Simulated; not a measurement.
Input file for the unnamed code:

Unnamed-code input:
```yaml
crystal:
  lattice:
    - [3.8383754768, 0.0, 0.0]
    - [0.0, 3.8383754768, 0.0]
    - [0.0, 0.0, 3.8383754768]
  atoms:
    - { symbol: In, position: [0.0, 0.0, 0.0] }
    - { symbol: Ni, position: [0.5, 0.5, 0.0] }
    - { symbol: Ni, position: [0.0, 0.5, 0.5] }
    - { symbol: Ni, position: [0.5, 0.0, 0.5] }
    - { symbol: N, position: [0.5, 0.5, 0.5] }
kpoints:
  mp_grid: { grid: [11, 11, 11] }
hamiltonian:
  xc: r2scan
  pseudopotentials: { paw: { folder: ./paw }, kind: paw }
scf:
  occupations: { method: gaussian, width: 0.05 }
relax:
  f_tol: 0.01
  max_steps: 60
  cell: { stress_tol: 0.03 }
output: { eigenvalues: true }
```

Output (shortened):

```
Relaxation: its limit of steps is 60 (relax.max_steps)
Pseudopotentials: kind: paw
Pseudopotential: In, paw, valence charge 13
Pseudopotential: Ni, paw, valence charge 18
Pseudopotential: N, paw, valence charge 5
Functional definition: r2SCAN
Crystal: 5 atoms, lattice volume = 56.551 Å³
Basis set: ecut = 500 eV, 1365 PW (Γ), exchange–correlation on 120×120×120 points (64 copies of the dense FFT grid, shifted against one another)
Bands: 44, of which v1, the nominal top of the filled ones, is band 36 counted from 1 (35 counted from 0)
Symmetry: 48 space group operations
Space group: Pm-3m (ITA 221), of the structure as read, at distance tolerance 3.8e-5 Å
k-points: 56 of 1331
PAW frozen core: In, regenerated for the run's functional
PAW frozen core: Ni, regenerated for the run's functional
PAW frozen core: N, regenerated for the run's functional
Initial density: superposition of atomic densities (chi_scale 0.1, normalization cell, long waves kept (reshape's long-wave potential 0.01 eV rms))
Initial wavefunctions: pseudopotential atomic-orbital guess
Eigensolver: davidson
Functional: x = r2scan, c = r2scan; τ floored in thin density (d = 2e-4 eV/Å³)
all-band conjugate gradients solve this SCF's bands
SCF 1 converged in 10 iterations: F = -23533.243235 eV  dr2 = 5.76e-8
relax step   1: F+E_penalty+E_count = -23533.24323523 eV  Δ(F+E_penalty+E_count) = +0.000e0 eV  max|allowed force component| = 0.0 eV/Å  Δτ_max = 0.0000 Å  P = -0.043 GPa  Ω = 56.551 Å³  (10 SCF iters, dr2 threshold 1.00e-7 eV, accepted)
density extrapolation: transplant  |δρ|_rms = 6.162e-2 e/Å³  SAD shift = 3.463e-4 e/Å³
Crystal: 5 atoms, lattice volume = 56.544 Å³
Initial density: handed on by an earlier stage of this run
Initial wavefunctions: those handed on with the density
SCF 2 converged in 7 iterations: F = -23533.243243 eV  dr2 = 1.61e-9
relax step   2: F+E_penalty+E_count = -23533.24324258 eV  Δ(F+E_penalty+E_count) = -7.349e-6 eV  max|allowed force component| = 0.0 eV/Å  Δτ_max = 0.0000 Å  P = -0.016 GPa  Ω = 56.544 Å³  energy of the carried Pulay correction = +5.946e-6 eV  (7 SCF iters, …
Crystal: 5 atoms, lattice volume = 56.544 Å³
Initial wavefunctions: pseudopotential atomic-orbital guess (no wavefunctions were taken with the density)
SCF 3 converged in 4 iterations: F = -23533.243234 eV  dr2 = 5.55e-12
relax step   3: F+E_penalty+E_count = -23533.24323374 eV  Δ(F+E_penalty+E_count) = +8.841e-6 eV  max|allowed force component| = 0.0 eV/Å  Δτ_max = 0.0000 Å  P = -0.016 GPa  Ω = 56.544 Å³  stress off target by 1.59e-2 GPa  SCF on the basis re-selected at this …
SCF converged after 4 iterations
Stability not checked: this state was not tested for a lower state beside it, because too few of the mixer's solves of this state at the end of the SCF gave a …
Free energy (F): -23533.243234 eV
Harris-Foulkes:  -23533.243234 eV  (|F-HF|=3.64e-12)
Internal energy: -23533.241424 eV  (E = F + TS)
E sigma→0 (E₀):  -23533.242329 eV
Entropy (-TS):   -0.001810 eV (-0.362 meV/atom)
Fermi energy:    17.023782 eV
--- Per-component energies (eV) ---
  E_band       = -903.607309
  E_kinetic    = 1373.804625
  E_local      = -10279.274107  (includes V_loc(G=0)·N_el)
  E_nonlocal   = 27.163535
  E_hartree    = 5405.020476
  E_xc         = -516.952643
  E_vxc        = -658.928359  (∫ρ·V_xc dr)
  E_paw        = -9386.117819  (= ΣΔE_a)
  E_vpaw       = -2219.771221  (= ΣTr[D̂ρ^β])
  E_aug_tail   = 0.001571  (compensation charges beyond the density's cutoff)
  E_vtau       = 43.355614  (kinetic-family band-sum trace: ∫τ·v_τ [+ j·A + Jᵃ·Aᵃ] dr)
  E_ewald      = -10156.922842
  E_core_change = 0.035782  (= ΣΔE_core)
  E_smearing   = -0.001810  (= −TS)
  E_closure    =  0.000000  (closes the sum)
  Σ components = -23533.243234   (vs F -23533.243234, Δ=0.00e0)
--- Forces (eV/Å), atoms counted from 1 ---
  atom   1  In     0.00000000     0.00000000     0.00000000
  atom   2  Ni     0.00000000     0.00000000     0.00000000
  atom   3  Ni     0.00000000     0.00000000     0.00000000
  atom   4  Ni     0.00000000     0.00000000     0.00000000
  atom   5  N      0.00000000     0.00000000     0.00000000
  max |Σ_I F_I| component: 0.0 eV/Å
--- Stress (GPa, compression-positive) ---
       -0.015858       0.000000       0.000000
        0.000000      -0.015858       0.000000
        0.000000       0.000000      -0.015858
  P = ⅓ Tr σ = -0.0159 GPa (-0.159 kbar)
  The stress holds the Pulay correction. Without it, at fixed plane waves, as pw.x and ABINIT print it: P = -0.1420 GPa
  The stress includes an estimate of the error left by incomplete SCF convergence (largest component 0.0000 GPa).
--- Band table (eV; the first three rows and the last of 56) ---
  k-point 0: bands = ["-89.9033", "-89.8927", "-89.8927", "-49.1536", "-49.1536", "-49.1536", "-48.6713", "-48.6713", "-48.6713", "-48.6648", "-48.6648", "-48.6648", "-1.0456", "1.5395", "1.5395", "1.6428", "1.6428", "1.6428", "7.7368", "11.6468", "11.6468", …
  k-point 1: bands = ["-89.9031", "-89.8929", "-89.8927", "-49.1535", "-49.1535", "-49.1534", "-48.6715", "-48.6712", "-48.6712", "-48.6650", "-48.6650", "-48.6649", "-1.0114", "1.5418", "1.5509", "1.6415", "1.6415", "1.6436", "7.7702", "11.4370", "11.6134", …
  k-point 2: bands = ["-89.9026", "-89.8935", "-89.8927", "-49.1533", "-49.1533", "-49.1532", "-48.6721", "-48.6709", "-48.6709", "-48.6655", "-48.6655", "-48.6650", "-0.9169", "1.5481", "1.5815", "1.6380", "1.6380", "1.6458", "7.8462", "10.9997", "11.5308", …
  k-point 55: bands = ["-89.8964", "-89.8962", "-89.8962", "-49.2090", "-49.1235", "-49.1235", "-48.6943", "-48.6942", "-48.6942", "-48.6446", "-48.6446", "-48.6445", "0.2843", "1.5386", "1.5386", "1.5502", "1.7663", "1.7663", "9.0999", "9.1215", "9.1215", …
  band table: 44 of 44 bands, residual norms ≤ 1.0e-3 eV
--- Relaxed structure (2 steps of the walk, 2 accepted, 1 SCFs on fresh bases) ---
  F+E_penalty+E_count = -23533.24323374 eV   max|allowed force component| = 0.0 eV/Å   (the final SCF, on the basis selected at the relaxed cell)
to start a new deck from the relaxed geometry:
  cell:  # Å, volume = 56.5437 Å³
    - [3.8382045924723265, 0.0, 0.0]
    - [0.0, 3.8382045924723265, 0.0]
    - [0.0, 0.0, 3.8382045924723265]
  atoms:
    - { symbol: In, position: [0.0, 0.0, 0.0] }
    - { symbol: Ni, position: [0.5, 0.5, 0.0] }
    - { symbol: Ni, position: [0.0, 0.5, 0.5] }
    - { symbol: Ni, position: [0.5, -6.1249575917063794e-40, 0.5] }
    - { symbol: N, position: [0.5, 0.5, 0.5] }
```

Cost: about 90 core-seconds (a rough figure) on shared cores.

The workflow started from a Materials Project entry (that database holds measured and hypothetical structures alike); the Crystallography Open Database copy checked does not list it. Its standing as an ambient phase is unchecked. The cell was relaxed with r²SCAN under the symmetry of its start; its stability against distortions is not shown here. No spin polarisation was allowed. Scalar-relativistic: spin–orbit coupling is off unless named, which matters more the heavier the elements.

Potentials: the earlier of the program's two PAW sets. The files were generated under PBE; for other functionals the program regenerates the frozen cores, and for LDA and PBEsol the local potential too.

The unnamed code is a plane-wave DFT program.
